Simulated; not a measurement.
K3Ba under strains and displacements

Computed with DFT PBEsol, scalar-relativistic, plane waves, PAW.

Settings: cutoff 420 eV, Γ-centred mesh 6×6×6 on the computed 4-atom cell, Gaussian smearing of 0.10 eV; no spin polarisation.

Reference cell:

```
K Ba
1.0
     0.00000    5.24363    5.24363
     5.24363    0.00000    5.24363
     5.24363    5.24363    0.00000
K Ba
3 1
Direct
  0.25000 0.25000 0.25000
  0.75000 0.75000 0.75000
  0.50000 0.50000 0.50000
  0.00000 0.00000 0.00000
```

Each variant moves atoms of this cell by the vectors given, if any (Å), and then applies a symmetric strain (tensor components, Cartesian axes). The reference cell isn't relaxed at this level. Energies are per atom at zero smearing, counted from the lowest variant. Pressure is positive in compression.

1. strain (xx yy zz yz xz xy, %) -3.48 -1.98 -3.48 0.00 0.00 0.00; moves: K1 (0.000, -0.023, 0.000); K2 (0.000, -0.023, 0.000); K3 (0.000, -0.003, 0.000); Ba4 (0.000, 0.050, 0.000)
2. strain (xx yy zz yz xz xy, %) 2.29 2.29 2.29 -1.00 1.00 1.00; moves: K1 (0.204, -0.204, -0.204); K2 (-0.204, 0.204, 0.204)
3. no strain; moves: Ba4 (0.000, 0.000, 0.045)
4. strain (xx yy zz yz xz xy, %) 3.21 3.21 3.21 -6.00 -6.00 -6.00; moves: K1 (-0.082, -0.082, -0.082); K2 (-0.014, -0.014, -0.014); K3 (0.018, 0.018, 0.018); Ba4 (0.078, 0.078, 0.078)
5. strain (xx yy zz yz xz xy, %) -0.40 -0.40 -0.40 1.00 -1.00 -1.00; moves: K1 (0.019, -0.019, -0.019); K2 (-0.056, 0.056, 0.056); K3 (0.036, -0.036, -0.036); Ba4 (0.001, -0.001, -0.001)
6. no strain; moves: K3 (0.150, 0.000, 0.000)
7. strain (xx yy zz yz xz xy, %) 2.93 4.43 4.43 -0.86 -0.45 0.45; moves: K1 (0.104, -0.027, -0.009); K2 (-0.104, -0.009, -0.027); K3 (0.000, 0.146, 0.146); Ba4 (0.000, -0.110, -0.110)

| variant | ΔE (meV/atom) | P (GPa) | largest force (eV/Å) | space group |
| --- | --- | --- | --- | --- |
| 1 | 0.0 | 0.19 | 0.07 | I4mm |
| 2 | 27.6 | -0.41 | 0.17 | R-3m |
| 3 | 1.0 | -0.23 | 0.04 | I4mm |
| 4 | 66.4 | -0.40 | 0.33 | R3m |
| 5 | 2.4 | -0.18 | 0.08 | R3m |
| 6 | 2.2 | -0.23 | 0.07 | I4mm |
| 7 | 30.6 | -0.57 | 0.10 | C2 |

Timing: 7 timed runs behind this (PBEsol single point; inputs of 4 atoms) needed 15 to 57 s of wall time each (median 23 s), on one thread (processor not recorded). Launch command: `dft run input.yaml --threads 1 --pin off --max-ram 1331MiB --backend cpu --events-out ev --progress --plain --runs-dir out`. The program was a development build.
